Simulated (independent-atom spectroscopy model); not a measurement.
# X-ray fluorescence of K₂BeF₄

Material: K₂BeF₄, density 2.712 g/cm³ (from a DFT-relaxed cell). Calculated with the Sherman equation for a thick sample under monochromatic light: primary fluorescence only, ideal detector. Only a fixed set of main lines is modelled (Kα, Kβ; from Sc Lℓ, Lη, Lα, Lβ1-4,6,15, Lγ1-3; from Gd Mα and Mβ, which are rough), and Siegbahn partners within 80 eV are merged at their weighted mean. Lines under 1 keV or 0.3 % are left out.

Conditions: 17.479 keV photons, incidence 60°, take-off 40° from the surface.

```
energy (keV)  assignment  relative intensity  depth (μm)
       3.313     K Kα1,2               100.0          13
       3.590     K Kβ1,3                14.4          16
```

The depth is the 1/e sampling depth of each line in this geometry.

No peak is listed for Be, F: its lines are not excited, lie outside the range or fall under the cut.
